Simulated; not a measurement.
Input:

Input:
```yaml
crystal:
  lattice:
    - [2.6904053127, 0.0, 0.0]
    - [-1.3452026564, 2.3299593473, 0.0]
    - [0.0, 0.0, 4.2507285445]
  atoms:
    - { symbol: Ru, position: [0.3333333333, 0.6666666667, 0.75] }
    - { symbol: Ru, position: [0.6666666667, 0.3333333333, 0.25] }
kpoints:
  mp_grid: { grid: [17, 17, 10] }
  band_path:
    path:
      - [[0.0, 0.0, 0.0], [0.5, 0.0, 0.0], [0.3333333333, 0.3333333333, 0.0], [0.0, 0.0, 0.0], [0.0, 0.0, 0.5], [0.5, 0.0, 0.5], [0.3333333333, 0.3333333333, 0.5], [0.0, 0.0, 0.5]]  # Γ-M-K-Γ-A-L-H-A
      - [[0.5, 0.0, 0.5], [0.5, 0.0, 0.0]]  # L-M
      - [[0.3333333333, 0.3333333333, 0.5], [0.3333333333, 0.3333333333, 0.0]]  # H-K
    npoints: 12
basis: { xc_grid: 2 }
hamiltonian:
  xc: pbesol
  pseudopotentials: { kind: paw }
scf:
  n_extra_bands: 8
  convergence: { dr2_threshold: 0.0000000001 }
  occupations: { method: gaussian, width: 0.1 }
checkpoint: { write: metal.run }
output:
  forces: true
  stress: true
  eigenvalues: true
  cutoff_correction: 700 eV
  dos:
    e_range: [-15.0, 12.0]
    de: 0.05
    nscf_kmesh: { grid: [26, 26, 15] }
    projected: { site_lists: { cell: [Ru] } }
```

Output (shortened):

```
Pseudopotential: Ru, paw, valence charge 16
Functional definition: PBEsol
Crystal: 2 atoms, lattice volume = 26.646 Å³
Basis set: ecut = 420 eV, 537 PW (Γ), exchange–correlation on 36×36×60 points (8 copies of the dense FFT grid, shifted against one another)
Bands: 24, of which v1, the nominal top of the filled ones, is band 16 counted from 1 (15 counted from 0)
Symmetry: 24 space group operations
Space group: P63/mmc (ITA 194), of the structure as read, at distance tolerance 3.0e-5 Å
k-points: 198 of 2890
SCF iter   1: F=—  HF=-11633.011969 eV  |F-HF|=—  |Δ(HF+E_count)|=         —  Δρ=1.11e-2  dr2=2.10e-2  ethr=1.77e-3  ⟨swp⟩=5.0  Hψ=21151  notcnv=0  defer=32
preconditioner: auto → none
SCF iter   2: F=—  HF=-11633.008207 eV  |F-HF|=—  |Δ(HF+E_count)|=   3.76e-3  Δρ=5.84e-3  dr2=5.57e-3  ethr=6.55e-5  ⟨swp⟩=2.1  Hψ=6980  notcnv=0  defer=45
SCF iter   3: F=—  HF=-11633.007052 eV  |F-HF|=—  |Δ(HF+E_count)|=   1.15e-3  Δρ=3.72e-4  dr2=1.47e-5  ethr=1.74e-5  ⟨swp⟩=2.1  Hψ=5806  notcnv=0  defer=45
SCF iter   4: F=—  HF=-11633.007036 eV  |F-HF|=—  |Δ(HF+E_count)|=   1.55e-5  Δρ=8.97e-5  dr2=1.40e-6  ethr=4.61e-8  ⟨swp⟩=2.0  Hψ=7341  notcnv=0  defer=45
SCF iter   5: F=—  HF=-11633.007036 eV  |F-HF|=—  |Δ(HF+E_count)|=   5.42e-8  Δρ=1.70e-5  dr2=3.56e-8  ethr=4.36e-9  ⟨swp⟩=2.1  Hψ=6575  notcnv=0  defer=45
SCF iter   6: F=—  HF=-11633.007036 eV  |F-HF|=—  |Δ(HF+E_count)|=   1.55e-8  Δρ=3.77e-6  dr2=1.68e-9  ethr=1.11e-10  ⟨swp⟩=2.1  Hψ=7163  notcnv=0  defer=45
SCF iter   7: F=-11633.007036 eV  HF=-11633.007036 eV  |F-HF|=7.28e-12  |Δ(HF+E_count)|=  1.04e-10  Δρ=4.71e-7  dr2=2.15e-11  ethr=1.00e-12  ⟨swp⟩=7.5  Hψ=20470  notcnv=0
SCF 1 converged in 7 iterations: F = -11633.007036 eV  dr2 = 2.15e-11
NSCF: frozen V_eff on 111 k-points
NSCF: frozen V_eff on 560 k-points
SCF converged after 7 iterations
Free energy (F): -11633.007036 eV
Harris-Foulkes:  -11633.007036 eV  (|F-HF|=7.28e-12)
Internal energy: -11632.995829 eV  (E = F + TS)
E sigma→0 (E₀):  -11633.001432 eV
Entropy (-TS):   -0.011208 eV (-5.604 meV/atom)
Estimated correction to a cutoff of 700 eV: -0.003706 eV
Fermi energy:    23.945424 eV
--- Per-component energies (eV) ---
  E_band       = -94.516434
  E_kinetic    = 1029.421619
  E_local      = -2476.657542  (includes V_loc(G=0)·N_el)
  E_nonlocal   = 689.290058
  E_hartree    = 793.180835
  E_xc         = -379.656789
  E_vxc        = -478.307398  (∫ρ·V_xc dr)
  E_paw        = -6798.759700  (= ΣΔE_a)
  E_vpaw       = -444.624587  (= ΣTr[D̂ρ^β])
  E_aug_tail   = -0.000439  (compensation charges beyond the density's cutoff)
  E_ewald      = -4490.320463
  E_core_change = 0.506592  (= ΣΔE_core)
  E_smearing   = -0.011208  (= −TS)
  E_closure    =  0.000000  (closes the sum)
  Σ components = -11633.007036   (vs F -11633.007036, Δ=0.00e0)
  [band-id]    e_kinetic+e_local+e_nonlocal+2·e_hartree+e_vxc+e_vpaw+e_augmentation_tail = -94.516617   (vs E_band -94.516434, Δ=-1.83e-4)
--- Forces (eV/Å), atoms counted from 1 ---
  atom   1  Ru     0.00000000     0.00000000     0.00000000
  atom   2  Ru     0.00000000     0.00000000     0.00000000
  max |Σ_I F_I| component: 0.00e0 eV/Å
--- Stress (GPa, compression-positive) ---
       -0.006598       0.000000       0.000000
        0.000000      -0.006598       0.000000
        0.000000       0.000000      -0.006594
  P = ⅓ Tr σ = -0.0066 GPa (-0.066 kbar)
--- Band table (eV; the first three rows and the last of 198) ---
  k-point 0: bands = ["-49.1845", "-48.9597", "-19.7298", "-18.7335", "-18.7335", "-18.5504", "-18.5504", "-18.4985", "15.7545", "17.5303", "21.2340", "21.2340", "21.4381", "21.9454", "21.9454", "22.4811", "22.4811", "25.1532", "25.1532", "25.2020", …
  k-point 1: bands = ["-49.1791", "-48.9652", "-19.7011", "-18.7290", "-18.7290", "-18.5549", "-18.5549", "-18.5302", "15.8695", "17.5696", "21.1624", "21.1624", "21.3795", "21.8756", "21.8756", "22.6447", "22.6447", "24.8199", "25.1619", "25.1619", …
  k-point 2: bands = ["-49.1634", "-48.9815", "-19.6174", "-18.7161", "-18.7161", "-18.6217", "-18.5680", "-18.5680", "16.2009", "17.6752", "21.0366", "21.0366", "21.2236", "21.6939", "21.6939", "23.0372", "23.0372", "23.8884", "25.1559", "25.1559", …
  k-point 197: bands = ["-48.9436", "-48.9436", "-19.4817", "-19.4817", "-19.1802", "-19.1802", "-18.7122", "-18.7122", "18.9870", "18.9870", "19.7473", "19.7473", "21.1140", "21.1140", "22.7298", "22.7298", "25.2192", "25.2192", "32.1617", "32.1617", …
```

Cost: very roughly 25 core-seconds on shared cores.

Space group P6_3/mmc (hcp (Mg type)). The PBEsol relaxation kept the symmetry of its start. No spin polarisation was allowed. Spin–orbit coupling is left out wherever it is not named.

Potentials: the later of the program's two PAW sets.

The program is a plane-wave DFT code.
